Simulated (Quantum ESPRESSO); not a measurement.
## Electric field gradients in Li₆AsP (changed cell)

```
Li6AsP
1.0
    4.28339     0.00000     0.00000
   -2.14169     3.70952     0.00000
    0.00000     0.00000     7.64200
Li As P
6 1 1
Cartesian
  0.00000   0.00000   1.91050
  0.00000   0.00000   5.73150
  0.00000   2.47302   4.49170
  2.14169   1.23651   3.20569
  2.14169   1.23651   0.61531
  0.00000   2.47302   6.97129
  0.00000   2.47302   1.91050
  2.14169   1.23651   5.73150
```
The cell was made here from a computed Materials Project entry: one of 2 P replaced by As, cell and atoms relaxed (PBE without dispersion, pw.x of a modified build of Quantum ESPRESSO, symmetry kept). The parent is Li3P in P6₃/mmc; whether this form has been observed was not checked. The swapped cell is a model, not a known phase. Stability against distortions was not tested.

Computed: field gradients by a PBE PAW density (pw.x of Quantum ESPRESSO, JTH datasets) with the all-electron reconstruction of Petrilli and co-workers, 20 Ha, k-mesh 6×6×3 through Γ.

```
site              site symmetry  Vzz (a.u.)   η_Q       ∣C_Q∣ (MHz)
----------------  -------------  ----------  ----  ----------------
Li1 (atom 1)               -6m2       0.031  0.00        0.29 (⁷Li)
Li2 (atom 2)               -6m2       0.032  0.00        0.30 (⁷Li)
Li3 (atoms 3, 6)             3m  under 0.02     –  under 0.19 (⁷Li)
Li4 (atoms 4, 5)             3m  under 0.02     –  under 0.19 (⁷Li)
As (atom 7)                -6m2       0.403  0.00       29.7 (⁷⁵As)
P (atom 8)                 -6m2       0.073  0.00                 –
```

Quadrupole moments taken as inputs (sizes, barn, from the tables of PySCF and pymatgen): ⁷Li 0.0401, ⁷⁵As 0.314.

Convention: |Vzz| is the largest principal value, η_Q = (Vxx − Vyy)/Vzz, |C_Q| = |eQVzz/h|. Cores are frozen. Against all-electron runs on small test molecules, this scheme's |Vzz| missed by +6 % on Li, −8 % on As. P had no test against all-electron runs. Static lattice: thermal averaging is not included.
